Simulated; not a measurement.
A starting guess for BeSe:

```yaml
crystal:
  lattice:
    - [2.82430, 0.00000, 0.00000]
    - [0.00000, 2.82430, 0.00000]
    - [0.00000, 0.00000, 2.82430]
  atoms:
    - { symbol: Be, position: [0.00000, 0.00000, 0.00000] }
    - { symbol: Se, position: [0.50000, 0.50000, 0.50000] }
```

Task: What pressure does plane-wave PAW PBE find here?

Result: 35.7 GPa.

Task: Cell and atoms are relaxed under the start's symmetry. What changes?

Result: The volume grows by 32.9 % and the energy changes by -330 meV/atom; space group Pm-3m. Structure at the end of this first relaxation, on a coarse k-mesh:
```yaml
crystal:
  lattice:
    - [3.10491, 0.00000, 0.00000]
    - [0.00000, 3.10491, 0.00000]
    - [0.00000, 0.00000, 3.10491]
  atoms:
    - { symbol: Be, position: [0.00000, 0.00000, 0.00000] }
    - { symbol: Se, position: [0.50000, 0.50000, 0.50000] }
```

The cell is a constructed one: a structure type filled with these elements; neither database checked (COD, Materials Project) lists it. COD files the formula under space group No. 216. Its standing as an ambient phase is unchecked. The cell was relaxed with PBE under the symmetry of its start; whether a distortion lowers the energy is not shown.

Potentials: the later of the program's two PAW sets.
